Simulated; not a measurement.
Computed with DFT PBE, scalar-relativistic, plane waves, PAW. All cells share a 420 eV cutoff and Γ-centred k meshes spaced about 0.3 Å⁻¹ or finer (0.25 for metals, 2π included). No spin polarisation.

A search for BaYb2NbRh3 relaxed 24 candidates briefly (structure types from databases with the species swapped and random cells on Wyckoff sites, of up to 7 atoms) and refined the best few, then tested the leader with random kicks.

The zero of energy is the elements' standard structures at the same level; no fitted shifts are applied.

Task: Which structure came out lowest?

Result: Space group P4mm (No. 99), tetragonal, a = 4.235 Å, c = 9.962 Å. Ba is surrounded by 4 Rh at 3.17 Å, 1 Nb at 3.80 Å, 4 Ba at 4.24 Å and 4 Yb at 4.32 Å; Yb is surrounded by 2 Rh at 2.94 Å, 4 Yb at 2.99 Å, 2 Nb at 3.20 Å, 1 Rh at 3.84 Å, 4 Yb at 4.24 Å and 2 Ba at 4.32 Å; around Nb lie 4 Rh at 2.56 Å, 4 Rh at 3.02 Å, 4 Yb at 3.20 Å and 1 Ba at 3.80 Å; Rh on a site of symmetry 4mm has 4 Rh at 2.78 Å, 4 Yb at 2.94 Å and 4 Nb at 3.02 Å; Rh on a site of symmetry 2mm is surrounded by 2 Nb at 2.56 Å, 2 Rh at 2.78 Å, 4 Rh at 2.99 Å and 2 Ba at 3.17 Å. It came from a random cell (P4mm). The next of the refined candidates, in R-3m (No. 166), is level with it within the noise. Its energy over the elements is −0.03 eV/atom, and it has no gap on the mesh. Its phonons weren't computed. With its atoms moved at random it came back. 1 other screened cell within 0.15 eV/atom of the leader went unrefined.

```yaml
crystal:
  lattice:
    - [4.23539, 0.00000, 0.00000]
    - [0.00000, 4.23539, 0.00000]
    - [0.00000, 0.00000, 9.96224]
  atoms:
    - { symbol: Ba, position: [0.00000, 0.00000, 0.00972] }
    - { symbol: Yb, position: [0.50000, 0.00000, 0.38733] }
    - { symbol: Yb, position: [0.00000, 0.50000, 0.38733] }
    - { symbol: Nb, position: [0.00000, 0.00000, 0.62854] }
    - { symbol: Rh, position: [0.50000, 0.50000, 0.59195] }
    - { symbol: Rh, position: [0.50000, 0.00000, 0.77314] }
    - { symbol: Rh, position: [0.00000, 0.50000, 0.77314] }
```

It is the lowest that this search found, not a proven ground state; larger cells weren't tried, and a mixture of other phases may lie lower. The 4f shell of Yb is treated without a Hubbard U. The runs of the search kept here took about 180 CPU minutes on Arm Neoverse V2, a shared host. Some candidate types were left out of the draw beforehand, so a known form may be missing.
